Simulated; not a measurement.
NiAu (R-3m), relaxed with PBE (plane waves, PAW): a = b = 2.811 Å, c = 12.872 Å, α = β = 90.00°, γ = 120.00°.

- ΔH_f (eV/atom) = 0.18
- spin order, net moment (μB/atom) = ferromagnetic; net 0.21

Q: The same phase is relaxed and computed with r²SCAN in the same code. What are the cell and these values now?

A: a = b = 2.8110 Å, c = 12.6826 Å, α = β = 90.00°, γ = 120.00°.

ΔH_f (eV/atom): 0.20
spin order, net moment (μB/atom): ferromagnetic; net 0.38

Spin orders computed, not proven ground states: NiAu, R-3m (Au on 3a, Ni on 3b) with PBE ferromagnetic; NiAu, R-3m (Au on 3a, Ni on 3b) with r²SCAN ferromagnetic. Typed or built starts, not in the databases checked: NiAu, R-3m (Au on 3a, Ni on 3b). All cells were relaxed under the symmetry of their starts (and spin orders); stability against distortions was not tested throughout. Spin–orbit coupling is left out wherever it is not named.

Potentials: the earlier of the program's two PAW sets. The files were generated under PBE; for other functionals the program regenerates the frozen cores, and for LDA and PBEsol the local potential too.

The program is a plane-wave DFT code.

Formation energies count from the lowest solids of the elements computed at the same level, not from gases.
